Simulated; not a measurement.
Input:

Input:
```yaml
crystal:
  lattice:
    - [0.0, 2.6148486082, 2.6148486082]
    - [2.6148486082, 0.0, 2.6148486082]
    - [2.6148486082, 2.6148486082, 0.0]
  atoms:
    - { symbol: S, position: [0.0, 0.0, 0.0] }
    - { symbol: Mg, position: [0.5, 0.5, 0.5] }
kpoints:
  mp_grid: { grid: [9, 9, 9] }
  band_path:
    path:
      - [[0.0, 0.0, 0.0], [0.5, 0.0, 0.5], [0.625, 0.25, 0.625]]  # Γ-X-U
      - [[0.375, 0.375, 0.75], [0.0, 0.0, 0.0], [0.5, 0.5, 0.5], [0.5, 0.25, 0.75], [0.5, 0.0, 0.5]]  # K-Γ-L-W-X
      - [VBM, CBM]
    npoints: 18
basis: { xc_grid: 2 }
hamiltonian:
  xc: pbe
  pseudopotentials: { kind: paw }
scf:
  n_extra_bands: 8
  convergence: { dr2_threshold: 0.0000000001 }
  occupations: { method: fixed }
checkpoint: { write: static.run }
output:
  forces: true
  stress: true
  eigenvalues: true
  cutoff_correction: 700 eV
  dos:
    e_range: [-15.0, 12.0]
    de: 0.05
    nscf_kmesh: { grid: [14, 14, 14] }
    projected: { site_lists: { cell: [Mg, S] } }
```

Output (shortened):

```
Pseudopotential: S, paw, valence charge 6
Pseudopotential: Mg, paw, valence charge 10
Functional definition: PBE
Crystal: 2 atoms, lattice volume = 35.758 Å³
Basis set: ecut = 420 eV, 725 PW (Γ), exchange–correlation on 50×50×50 points (8 copies of the dense FFT grid, shifted against one another)
Bands: 16, of which v1, the nominal top of the filled ones, is band 8 counted from 1 (7 counted from 0)
Symmetry: 48 space group operations
Space group: Fm-3m (ITA 225), of the structure as read, at distance tolerance 3.3e-5 Å
k-points: 35 of 729
SCF iter   1: F=—  HF=-2828.749052 eV  |F-HF|=—  |Δ(HF+E_count)|=         —  Δρ=4.57e-4  dr2=7.89e-5  ethr=1.77e-3  ⟨swp⟩=5.7  Hψ=2710  notcnv=0  defer=197
preconditioner: auto → none
SCF iter   2: F=—  HF=-2828.748884 eV  |F-HF|=—  |Δ(HF+E_count)|=   1.68e-4  Δρ=2.33e-4  dr2=1.59e-5  ethr=4.93e-7  ⟨swp⟩=3.5  Hψ=1238  notcnv=0  defer=206
SCF iter   3: F=—  HF=-2828.748914 eV  |F-HF|=—  |Δ(HF+E_count)|=   2.92e-5  Δρ=6.46e-5  dr2=1.32e-6  ethr=9.92e-8  ⟨swp⟩=2.0  Hψ=608  notcnv=0  defer=192
SCF iter   4: F=—  HF=-2828.748912 eV  |F-HF|=—  |Δ(HF+E_count)|=   1.50e-6  Δρ=1.85e-5  dr2=1.53e-7  ethr=8.26e-9  ⟨swp⟩=2.2  Hψ=636  notcnv=0  defer=119
SCF iter   5: F=—  HF=-2828.748912 eV  |F-HF|=—  |Δ(HF+E_count)|=   1.87e-7  Δρ=7.11e-6  dr2=1.85e-8  ethr=9.54e-10  ⟨swp⟩=2.0  Hψ=569  notcnv=0  defer=119
SCF iter   6: F=—  HF=-2828.748912 eV  |F-HF|=—  |Δ(HF+E_count)|=   4.89e-8  Δρ=1.86e-6  dr2=1.07e-9  ethr=1.16e-10  ⟨swp⟩=2.0  Hψ=602  notcnv=0  defer=119
SCF iter   7: F=-2828.748912 eV  HF=-2828.748912 eV  |F-HF|=9.05e-11  |Δ(HF+E_count)|=   3.99e-9  Δρ=2.77e-7  dr2=2.18e-11  ethr=1.00e-12  ⟨swp⟩=7.9  Hψ=3259  notcnv=0
SCF 1 converged in 7 iterations: F = -2828.748912 eV  dr2 = 2.18e-11
NSCF: frozen V_eff on 16 k-points
NSCF: frozen V_eff on 16 k-points
NSCF: frozen V_eff on 16 k-points
NSCF: frozen V_eff on 5 k-points
NSCF: frozen V_eff on 5 k-points
NSCF: frozen V_eff on 11 k-points
NSCF: frozen V_eff on 9 k-points
NSCF: frozen V_eff on 5 k-points
NSCF: frozen V_eff on 9 k-points
NSCF: frozen V_eff on 4 k-points
NSCF: frozen V_eff on 6 k-points
NSCF: frozen V_eff on 4 k-points
NSCF: frozen V_eff on 6 k-points
NSCF: frozen V_eff on 4 k-points
NSCF: frozen V_eff on 129 k-points
NSCF: frozen V_eff on 104 k-points
SCF converged after 7 iterations
Free energy (F): -2828.748912 eV
Harris-Foulkes:  -2828.748912 eV  (|F-HF|=9.05e-11)
Internal energy: -2828.748912 eV  (E = F + TS)
E sigma→0 (E₀):  -2828.748912 eV
Estimated correction to a cutoff of 700 eV: -0.000522 eV
Fermi energy:    6.214700 eV
--- Per-component energies (eV) ---
  E_band       = -334.526608
  E_kinetic    = 184.898242
  E_local      = -1673.485188  (includes V_loc(G=0)·N_el)
  E_nonlocal   = 123.390499
  E_hartree    = 595.611382
  E_xc         = -127.571311
  E_vxc        = -126.804034  (∫ρ·V_xc dr)
  E_paw        = -893.120856  (= ΣΔE_a)
  E_vpaw       = -33.748893  (= ΣTr[D̂ρ^β])
  E_aug_tail   = -0.000001  (compensation charges beyond the density's cutoff)
  E_ewald      = -1038.471678
  E_smearing   =  0.000000  (= −TS)
  E_closure    =  0.000000  (closes the sum)
  Σ components = -2828.748912   (vs F -2828.748912, Δ=0.00e0)
  [band-id]    e_kinetic+e_local+e_nonlocal+2·e_hartree+e_vxc+e_vpaw+e_augmentation_tail = -334.526610   (vs E_band -334.526608, Δ=-2.33e-6)
--- Forces (eV/Å), atoms counted from 1 ---
  atom   1  S      0.00000000     0.00000000     0.00000000
  atom   2  Mg     0.00000000     0.00000000     0.00000000
  max |Σ_I F_I| component: 0.0 eV/Å
--- Stress (GPa, compression-positive) ---
        0.003310       0.000000       0.000000
        0.000000       0.003310       0.000000
        0.000000       0.000000       0.003310
  P = ⅓ Tr σ = 0.0033 GPa (0.033 kbar)
--- Band table (eV; the first three rows and the last of 35) ---
  k-point 0: bands = ["-68.5373", "-35.2889", "-35.2889", "-35.2889", "-6.3658", "6.2147", "6.2147", "6.2147", "9.8185", "14.1404", "14.1404", "14.1404", "16.4579", "16.4579", "18.7162", "19.3360"]
  k-point 1: bands = ["-68.5372", "-35.2896", "-35.2890", "-35.2890", "-6.2481", "5.3592", "6.1361", "6.1361", "10.5028", "13.8515", "14.3487", "14.3487", "15.9145", "15.9145", "18.9029", "19.9218"]
  k-point 2: bands = ["-68.5371", "-35.2914", "-35.2892", "-35.2892", "-5.9222", "3.8275", "5.9529", "5.9529", "11.1180", "14.1446", "14.1577", "14.1577", "16.1202", "16.1202", "18.1922", "22.5037"]
  k-point 34: bands = ["-68.5369", "-35.2931", "-35.2924", "-35.2910", "-4.7300", "2.7473", "3.3086", "4.1475", "11.3407", "13.5654", "13.8542", "15.2624", "19.6931", "19.9526", "22.2523", "22.2958"]
```

Cost: roughly 6 core-seconds on shared cores.

Symmetry was held in the PBE relaxation; phonons on a q-mesh show no instability.

Potentials: the later of the program's two PAW sets.

The program is a plane-wave DFT code.
